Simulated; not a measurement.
Input:

Input:
```yaml
crystal:
  lattice:
    - [2.9522140345, 0.0, 0.0]
    - [-1.4761070172, 2.5566923513, 0.0]
    - [0.0, 0.0, 4.8110138255]
  atoms:
    - { symbol: Ti, position: [0.3333333333, 0.6666666667, 0.7312043026] }
    - { symbol: Ti, position: [0.6666666667, 0.3333333333, 0.2687956974] }
    - { symbol: O, position: [0.0, 0.0, 0.0] }
kpoints:
  mp_grid: { grid: [16, 16, 9] }
  band_path:
    path:
      - [[0.0, 0.0, 0.0], [0.5, 0.0, 0.0], [0.3333333333, 0.3333333333, 0.0], [0.0, 0.0, 0.0], [0.0, 0.0, 0.5], [0.5, 0.0, 0.5], [0.3333333333, 0.3333333333, 0.5], [0.0, 0.0, 0.5]]  # Γ-M-K-Γ-A-L-H-A
      - [[0.5, 0.0, 0.5], [0.5, 0.0, 0.0]]  # L-M
      - [[0.3333333333, 0.3333333333, 0.5], [0.3333333333, 0.3333333333, 0.0]]  # H-K
    npoints: 12
hamiltonian:
  xc: r2scan
  pseudopotentials: { kind: paw }
scf:
  n_extra_bands: 8
  convergence: { dr2_threshold: 0.0000000001 }
  occupations: { method: gaussian, width: 0.05 }
checkpoint: { write: metal.run }
output:
  forces: true
  stress: true
  eigenvalues: true
  cutoff_correction: 700 eV
  dos:
    e_range: [-15.0, 12.0]
    de: 0.05
    nscf_kmesh: { grid: [24, 24, 13] }
    projected: { site_lists: { cell: [O, Ti] } }
```

Output (shortened):

```
Pseudopotential: Ti, paw, valence charge 12
Pseudopotential: O, paw, valence charge 6
Functional definition: r2SCAN
Crystal: 3 atoms, lattice volume = 36.313 Å³
Basis set: ecut = 500 eV, 941 PW (Γ), exchange–correlation on 96×96×144 points (64 copies of the dense FFT grid, shifted against one another)
Bands: 23, of which v1, the nominal top of the filled ones, is band 15 counted from 1 (14 counted from 0)
Symmetry: 12 space group operations
Space group: P-3m1 (ITA 164), of the structure as read, at distance tolerance 3.3e-5 Å
k-points: 234 of 2304
SCF iter   1: F=—  HF=-5580.585304 eV  |F-HF|=—  |Δ(HF+E_count)|=         —  Δρ=1.96e-2  dr2=1.37e-1  dr2_τ=1.02e-1  ethr=1.77e-3  ⟨swp⟩=4.6  Hψ=20082  notcnv=0
preconditioner: auto → Kerker (q_TF=auto, 2.643 Å⁻¹)
SCF iter   2: F=—  HF=-5580.696898 eV  |F-HF|=—  |Δ(HF+E_count)|=   1.12e-1  Δρ=8.06e-3  dr2=2.51e-2  dr2_τ=2.10e-3  ethr=4.57e-4  ⟨swp⟩=2.0  Hψ=10426  notcnv=0  defer=338
SCF iter   3: F=—  HF=-5580.696976 eV  |F-HF|=—  |Δ(HF+E_count)|=   7.89e-5  Δρ=3.87e-3  dr2=7.52e-3  dr2_τ=2.96e-4  ethr=8.36e-5  ⟨swp⟩=2.0  Hψ=7388  notcnv=0  defer=338
SCF iter   4: F=—  HF=-5580.697126 eV  |F-HF|=—  |Δ(HF+E_count)|=   1.49e-4  Δρ=1.49e-3  dr2=9.16e-4  dr2_τ=7.16e-5  ethr=2.51e-5  ⟨swp⟩=2.0  Hψ=7658  notcnv=0  defer=338
SCF iter   5: F=—  HF=-5580.697016 eV  |F-HF|=—  |Δ(HF+E_count)|=   1.10e-4  Δρ=7.47e-4  dr2=2.92e-4  dr2_τ=2.66e-5  ethr=3.05e-6  ⟨swp⟩=2.0  Hψ=6668  notcnv=0  defer=338
SCF iter   6: F=—  HF=-5580.696969 eV  |F-HF|=—  |Δ(HF+E_count)|=   4.72e-5  Δρ=2.40e-4  dr2=2.43e-5  dr2_τ=8.58e-7  ethr=9.72e-7  ⟨swp⟩=2.0  Hψ=6386  notcnv=0  defer=338
SCF iter   7: F=—  HF=-5580.696967 eV  |F-HF|=—  |Δ(HF+E_count)|=   2.06e-6  Δρ=5.03e-5  dr2=7.71e-7  dr2_τ=5.43e-8  ethr=8.10e-8  ⟨swp⟩=2.0  Hψ=6567  notcnv=0  defer=338
SCF iter   8: F=—  HF=-5580.696967 eV  |F-HF|=—  |Δ(HF+E_count)|=   2.56e-7  Δρ=9.91e-6  dr2=3.14e-8  dr2_τ=1.58e-9  ethr=2.57e-9  ⟨swp⟩=2.0  Hψ=6510  notcnv=0  defer=338
SCF iter  11: F=-5580.696967 eV  HF=-5580.696967 eV  |F-HF|=9.09e-13  |Δ(HF+E_count)|=  1.46e-11  Δρ=2.30e-7  dr2=1.24e-11  dr2_τ=1.99e-12  ethr=1.00e-12  ⟨swp⟩=8.0  Hψ=18042  notcnv=0
SCF 1 converged in 11 iterations: F = -5580.696967 eV  dr2 = 1.24e-11
NSCF: frozen V_eff on 111 k-points
NSCF: frozen V_eff on 715 k-points
SCF converged after 11 iterations
Free energy (F): -5580.696967 eV
Harris-Foulkes:  -5580.696967 eV  (|F-HF|=9.09e-13)
Internal energy: -5580.695753 eV  (E = F + TS)
E sigma→0 (E₀):  -5580.696360 eV
Entropy (-TS):   -0.001214 eV (-0.405 meV/atom)
Estimated correction to a cutoff of 700 eV: -0.009288 eV
Fermi energy:    15.490081 eV
--- Per-component energies (eV) ---
  E_band       = -290.378379
  E_kinetic    = 725.155454
  E_local      = -1746.120226  (includes V_loc(G=0)·N_el)
  E_nonlocal   = 61.242666
  E_hartree    = 707.633710
  E_xc         = -261.440192
  E_vxc        = -373.963821  (∫ρ·V_xc dr)
  E_paw        = -2273.346540  (= ΣΔE_a)
  E_vpaw       = -396.782518  (= ΣTr[D̂ρ^β])
  E_aug_tail   = 0.001140  (compensation charges beyond the density's cutoff)
  E_vtau       = 24.821486  (kinetic-family band-sum trace: ∫τ·v_τ [+ j·A + Jᵃ·Aᵃ] dr)
  E_ewald      = -2793.282909
  E_core_change = -0.538855  (= ΣΔE_core)
  E_smearing   = -0.001214  (= −TS)
  E_closure    = 0.000000  (closes the sum)
  Σ components = -5580.696967   (vs F -5580.696967, Δ=0.00e0)
  [band-id]    e_kinetic+e_local+e_nonlocal+2·e_hartree+e_vxc+e_vpaw+e_augmentation_tail+e_vtau = -290.378397   (vs E_band -290.378379, Δ=-1.86e-5)
--- Forces (eV/Å), atoms counted from 1 ---
  atom   1  Ti     0.00000000     0.00000000    -0.00105508
  atom   2  Ti     0.00000000     0.00000000     0.00105508
  atom   3  O      0.00000000     0.00000000     0.00000000
  max |Σ_I F_I| component: 2.31e-18 eV/Å
--- Stress (GPa, compression-positive) ---
        0.005697       0.000000       0.000000
        0.000000       0.005697       0.000000
        0.000000       0.000000       0.010167
  P = ⅓ Tr σ = 0.0072 GPa (0.072 kbar)
--- Band table (eV; the first three rows and the last of 234) ---
  k-point 0: bands = ["-44.2177", "-44.0885", "-19.8245", "-19.1463", "-19.1463", "-19.0744", "-19.0610", "-19.0610", "-7.0525", "7.3961", "9.0791", "9.0791", "11.3396", "15.1265", "15.6873", "16.0584", "16.0584", "16.5926", "16.5926", "16.7891", "16.7891", "19.5292", "19.5292"]
  k-point 1: bands = ["-44.2146", "-44.0917", "-19.8035", "-19.1448", "-19.1448", "-19.0979", "-19.0624", "-19.0624", "-7.0458", "7.3346", "9.0714", "9.0714", "11.4954", "14.9304", "15.8806", "16.0254", "16.0254", "16.5507", "16.5507", "16.9644", "16.9644", "19.4213", "19.4213"]
  k-point 2: bands = ["-44.2060", "-44.1004", "-19.7429", "-19.1649", "-19.1408", "-19.1408", "-19.0665", "-19.0665", "-7.0287", "7.1909", "9.0519", "9.0519", "11.9145", "14.5874", "15.8983", "15.8983", "16.1946", "16.7096", "16.7096", "17.2175", "17.2175", "19.1182", "19.1182"]
  k-point 233: bands = ["-44.0733", "-44.0685", "-19.5976", "-19.5930", "-19.4923", "-19.4425", "-19.1727", "-19.1627", "-6.5607", "7.3255", "7.5876", "8.1719", "13.9383", "14.4556", "14.4857", "16.5933", "16.7277", "17.1880", "18.2146", "18.3720", "18.6513", …
```

Cost: about 50 core-seconds (a rough figure) on shared cores.

The first step of the workflow began from a Materials Project structure, measured or hypothetical; the Crystallography Open Database files this formula in space group No. 164, but the cells were not matched. Its standing as an ambient phase is unchecked. Symmetry was held in the r²SCAN relaxation; whether a distortion lowers the energy is not shown. The run is not spin-polarised. Without spin polarisation and U, an open-shell compound can come out a false metal.

Potentials: the later of the program's two PAW sets.

The program is a plane-wave DFT code.
